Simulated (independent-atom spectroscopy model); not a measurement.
Peak areas are calculated for a homogeneous solid (computed cross sections, dipole angular factors, TPP-2M paths, tabulated binding energies of the elements, no chemical shifts). The TPP-2M gap parameter is set to 0, which shortens the paths if the solid is an insulator. At this photon energy non-dipole terms are ignored and TPP-2M is extrapolated. Listed are full shells bound by more than 14 eV, with kinetic energy above 150 eV and area above 1 % of the strongest (a doublet is listed only if both partners pass the cuts on binding and kinetic energy, and then whole if its stronger partner passes 1 %); Auger lines and the 2s levels of N, O and F are left out, and shallow levels are bands in real solids. Conditions: photon energy 9251.7 eV, 90° between source and analyser; density 7.174 g/cm³.

Q: Which composition gives this spectrum?

| binding energy (eV) | relative intensity |
| --- | --- |
| 20.0 | 2.7 |
| 36.0 | 1.5 |
| 142.6 | 7.2 |
| 271.0 | 11.8 |
| 286.0 | 6.9 |
| 378.6 | 8.3 |
| 1189.6 | 19.2 |
| 1221.9 | 14.5 |
| 1544.0 | 48.4 |
| 1688.0 | 27.6 |
| 1839.0 | 10.5 |
| 1881.0 | 29.1 |
| 7243.0 | 100.0 |
| 7930.0 | 42.2 |
| 8376.0 | 21.7 |

In this model the signal per atom, relative to the largest, is 1.00 for the peak at 7243.0, 0.174 for the peak at 1839.0.

A. Gd₃Si
B. Gd₅Si₃
C. Gd₁₀Si₃
D. GdSi

A: B. Assignments: 20.0 Gd 5p, 36.0 Gd 5s, 142.6 Gd 4d, 271.0 Gd 4p3/2, 286.0 Gd 4p1/2, 378.6 Gd 4s, 1189.6 Gd 3d5/2, 1221.9 Gd 3d3/2, 1544.0 Gd 3p3/2, 1688.0 Gd 3p1/2, 1839.0 Si 1s, 1881.0 Gd 3s, 7243.0 Gd 2p3/2, 7930.0 Gd 2p1/2, 8376.0 Gd 2s. Intensity over signal per atom gives Gd 100.0/1.00 ≈ 100, Si 10.5/0.174 ≈ 60, in the ratio 5 : 3.
